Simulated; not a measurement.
Task: CdTe (wurtzite, P6_3mc) is relaxed with the unnamed program at the r²SCAN level (PAW). What lattice parameters of the conventional cell result?

Result: a = 4.633 Å, c = 7.596 Å.

Task: Is it a metal or does it have a gap at this level?

Result: A gap of 1.21 eV, direct.

The workflow started from a Materials Project entry (that database holds measured and hypothetical structures alike); the Crystallography Open Database copy checked does not list it. It is not the phase usual at ambient conditions (space group No. 216). The r²SCAN relaxation kept the symmetry of its start; of distortions, only those at the zone centre were tested. Scalar-relativistic: spin–orbit coupling is off unless named, which matters more the heavier the elements.

Potentials: the earlier of the program's two PAW sets.
